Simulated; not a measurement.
Space group Fddd:1 (No. 70). a = 7.508 Å, b = 11.829 Å, c = 14.676 Å, α = 90.00°, β = 90.00°, γ = 90.00°
| atom | site | symmetry | x | y | z |
| --- | --- | --- | --- | --- | --- |
| Ba | 8b | 222 | 0.5000 | 0.0000 | 0.0000 |
| Cl | 16f | .2. | 0.5000 | 0.3024 | 0.0000 |
| O | 32h | 1 | 0.9631 | 0.2269 | 0.4215 |
| O | 32h | 1 | 0.8462 | 0.8718 | 0.0191 |

Equation of state of this BaCl2O8 structure (not necessarily the ground state), with shape and atoms relaxed at each volume where symmetry leaves them free. Level of theory: DFT PBE, scalar-relativistic, plane waves, PAW.

Settings: cutoff 420 eV, Γ-centred mesh 4×4×4 on the computed 22-atom cell, Gaussian smearing of 0.02 eV; no spin polarisation.

```json
{"V (Å³/atom)": "13.034", "E − E(largest V) (meV/atom)": "17.48", "P (GPa)": "5.77", "gap on mesh (eV)": "5.93"}
{"V (Å³/atom)": "13.478", "E − E(largest V) (meV/atom)": "4.29", "P (GPa)": "3.82", "gap on mesh (eV)": "5.81"}
{"V (Å³/atom)": "13.923", "E − E(largest V) (meV/atom)": "-4.00", "P (GPa)": "2.24", "gap on mesh (eV)": "5.69"}
{"V (Å³/atom)": "14.367", "E − E(largest V) (meV/atom)": "-8.46", "P (GPa)": "0.99", "gap on mesh (eV)": "5.57"}
{"V (Å³/atom)": "14.812", "E − E(largest V) (meV/atom)": "-9.76", "P (GPa)": "0.01", "gap on mesh (eV)": "5.47"}
{"V (Å³/atom)": "15.256", "E − E(largest V) (meV/atom)": "-8.68", "P (GPa)": "-0.75", "gap on mesh (eV)": "5.37"}
{"V (Å³/atom)": "15.700", "E − E(largest V) (meV/atom)": "-5.82", "P (GPa)": "-1.32", "gap on mesh (eV)": "5.29"}
{"V (Å³/atom)": "16.293", "E − E(largest V) (meV/atom)": "0.00", "P (GPa)": "-1.82", "gap on mesh (eV)": "5.19"}
```

Fit a third-order Birch–Murnaghan equation to E(V).

V0 = 14.82 Å³/atom, B0 = 28 GPa, B0' = 7.6.

Spin-orbit coupling is left out, which matters for the bands of heavy elements.

Cost: 8 runs of about 51 core-minutes in all, on Arm Neoverse V1 (shared hosts).